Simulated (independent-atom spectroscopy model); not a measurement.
## TbNi₂Ge₂: ion backscattering

Material: TbNi₂Ge₂, density 8.812 g/cm³ (from a DFT-relaxed cell). Calculated for a thin film: kinematic factor at the mean atomic weight, Rutherford cross section in the laboratory frame with L'Ecuyer screening, area = atoms × cross section. Energy loss, isotope splitting and nuclear resonances are left out, resolution is ideal, and atoms about as light as the ion give no peak.

Input settings:

```yaml
task: "rbs"
elements: ["Tb", "Ni", "Ge"]
counts: [1, 2, 2]
density: 8.812   # g/cm^3
ion: "He"
ion_energy: 1.5   # MeV
scattering_angle: 170   # deg
```

Conditions: 1.5 MeV ⁴He ions, scattering angle 170°.

| energy (keV) | assignment | relative intensity | kinematic factor | cross section (b/sr) |
| --- | --- | --- | --- | --- |
| 1144 | Ni | 37.3 | 0.7625 | 1.81 |
| 1205 | Ge | 48.8 | 0.8033 | 2.36 |
| 1357 | Tb | 100.0 | 0.9048 | 9.70 |

Question: How do the shares of the listed intensity compare with the atomic fractions?

Answer: Tb: 53.8 % of the intensity, 20.0 % of the atoms; Ge: 26.2 % of the intensity, 40.0 % of the atoms; Ni: 20.0 % of the intensity, 40.0 % of the atoms. The Rutherford cross section grows roughly as Z².
